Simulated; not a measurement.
Relaxed candidate structures of GaSb:

**A**
```xyz
2
Lattice="3.5420 0.0000 0.0000 0.0000 3.5420 0.0000 0.0000 0.0000 3.5420" Properties=species:S:1:pos:R:3 pbc="T T T"
Ga     0.0000     0.0000     0.0000
Sb     1.7710     1.7710     1.7710
```

**B**
```
GaSb
1.0
    0.00000     2.84833     2.84833
    2.84833     0.00000     2.84833
    2.84833     2.84833     0.00000
Ga Sb
1 1
Cartesian
  0.00000   0.00000   0.00000
  2.84833   2.84833   2.84833
```

**C**
```xyz
6
Lattice="4.3440 0.0000 0.0000 -2.1720 3.7620 0.0000 0.0000 0.0000 9.4187" Properties=species:S:1:pos:R:3 pbc="T T T"
Ga     2.1720     0.0000     0.0000
Ga    -1.0860     1.8810     6.2791
Ga     1.0860     1.8810     3.1396
Sb     2.1720     0.0000     4.7093
Sb    -1.0860     1.8810     1.5698
Sb     1.0860     1.8810     7.8489
```

Problem. Put the candidates in order of energy per atom, lowest first, for PBEsol (plane waves to 420 eV, PAW, scalar-relativistic).

Solution. C (reference), B (+0.03 eV/atom), A (+0.13 eV/atom)

The lowest structure calculated, F-43m, cF8, zinc blende type, is not among these; it lies 0.11 eV/atom below the lowest of them. 2 runs with a doubtful electronic state, a coarser numerical grid, an end not at rest or a source that can't be used are left out. Each run could gain symmetry but not lose that of its start, so entries can be saddle points. All of these are generated cells (placed on structure types, drawn at random, substituted or restacked) that were not matched to a known phase here. Energies are at zero temperature and pressure, without zero-point motion. No spin polarisation in the result.
